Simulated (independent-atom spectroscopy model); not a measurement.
X-ray reflectivity of CeO₂ / MgO / Al₂O₃

Calculated: specular X-ray reflectivity by Parratt recursion with Névot-Croce roughness and Henke factors; no beam divergence or background; θ is the grazing angle of incidence, not 2θ. Photon energy 10000 eV; layers from the top.

```
layer  density (g/cm³)  thickness (nm)  roughness of its top (nm)
 CeO₂             6.37            4.24                       0.29
  MgO             3.47            18.6                       0.26
Al₂O₃             3.95       substrate                       0.25
```

| θ (°) | log₁₀ R |
| --- | --- |
| 0.08 | -0.03 |
| 0.11 | -0.04 |
| 0.14 | -0.05 |
| 0.17 | -0.07 |
| 0.2 | -0.10 |
| 0.23 | -0.73 |
| 0.26 | -0.65 |
| 0.29 | -0.95 |
| 0.32 | -1.16 |
| 0.35 | -1.21 |
| 0.38 | -1.30 |
| 0.41 | -1.48 |
| 0.44 | -1.65 |
| 0.47 | -1.74 |
| 0.5 | -1.81 |
| 0.53 | -1.93 |
| 0.56 | -2.10 |
| 0.59 | -2.28 |
| 0.62 | -2.38 |
| 0.65 | -2.46 |
| 0.68 | -2.60 |
| 0.71 | -2.81 |
| 0.74 | -3.04 |
| 0.77 | -3.16 |
| 0.8 | -3.23 |
| 0.83 | -3.38 |
| 0.86 | -3.64 |
| 0.89 | -3.83 |
| 0.92 | -3.76 |
| 0.95 | -3.69 |
| 0.98 | -3.73 |
| 1.01 | -3.81 |
| 1.04 | -3.78 |
| 1.07 | -3.67 |
| 1.1 | -3.61 |
| 1.13 | -3.64 |
| 1.16 | -3.71 |
| 1.19 | -3.73 |
| 1.22 | -3.70 |
| 1.25 | -3.68 |
| 1.28 | -3.73 |
| 1.31 | -3.83 |
| 1.34 | -3.92 |
| 1.37 | -3.95 |
| 1.4 | -3.97 |
| 1.43 | -4.03 |
| 1.46 | -4.17 |
| 1.49 | -4.33 |
| 1.52 | -4.44 |
| 1.55 | -4.48 |

The reflectivity stays below one half from 0.23° on. Away from its ends the grid shows 4 minima deeper than 0.02 in log₁₀ R, and log₁₀ R is -4.5 at 1.55°.
